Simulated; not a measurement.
Q: Formation energy from PBEsol minus that from r²SCAN (eV/atom), each on its own relaxed cell (plane waves, PAW; no spin–orbit coupling, no Hubbard U), over 25 phases of the class «intermetallics»: what sign and size do you expect?

A: Mean -0.01 eV/atom, median -0.01 eV/atom, mean absolute 0.07 eV/atom; eight in ten lie between -0.09 and 0.09 eV/atom, and 48 % are above zero.

Some cases that may be named, with their rank among the 25 from the lowest: Co3Mo, Cu3Au type -0.24 eV/atom (rank 1); CoW, rock salt -0.18 eV/atom (rank 2); Al2Cu, I4/mcm (Cu on 4a, Al on 8h) -0.01 eV/atom (rank 12); TiNi, Cmcm (Ti on 4c, Ni on 4c) -0.01 eV/atom (rank 13); AlOs, CsCl type 0.09 eV/atom (rank 24); FePt, L1₀ or tetragonal B2 0.14 eV/atom (rank 25).

The phases are those computed here (of each formula those with measured values and the lowest at some level), not a balanced benchmark, and neither functional is the truth. Pairs that end in unlike spin orders or unlike minima (c/a over 6 % apart, 30 % for weakly bound crystals), magnets with 4f shells, solids of gases and phases set aside for tests are left out.

3 of the phases carry moments, in the orders computed and without U.

Spin orders computed, not proven ground states: Co3Mo, Cu3Au type with PBEsol ferrimagnetic; Co3Mo, Cu3Au type with r²SCAN ferrimagnetic; FePt, L1₀ or tetragonal B2 with PBEsol ferromagnetic; FePt, L1₀ or tetragonal B2 with r²SCAN ferromagnetic. Built on a structure type that need not be the filed one of that space group: Co3Mo, Cu3Au type; AlOs, CsCl type. Typed or built starts, not in the databases checked: CoW, rock salt; TiNi, Cmcm (Ti on 4c, Ni on 4c). Standing as an ambient phase not checked: Co3Mo, Cu3Au type; AlOs, CsCl type. Began spin-polarised and lost the moments: CoW, rock salt with PBEsol; CoW, rock salt with r²SCAN (all but about 0.1 μB on Co); TiNi, Cmcm (Ti on 4c, Ni on 4c) with PBEsol; TiNi, Cmcm (Ti on 4c, Ni on 4c) with r²SCAN. Unstable at this level: CoW, rock salt with PBEsol. All cells were relaxed under the symmetry of their starts (and spin orders); stability against distortions was not tested throughout. Named crystals with no word on spin ran without spin polarisation. Scalar-relativistic: spin–orbit coupling is off unless named, which matters more the heavier the elements.

Potentials: the earlier of the program's two PAW sets. The files were generated under PBE; for other functionals the program regenerates the frozen cores, and for LDA and PBEsol the local potential too.

The program is a plane-wave DFT code.

Formation energies count from the lowest solids of the elements computed at the same level, not from gases.
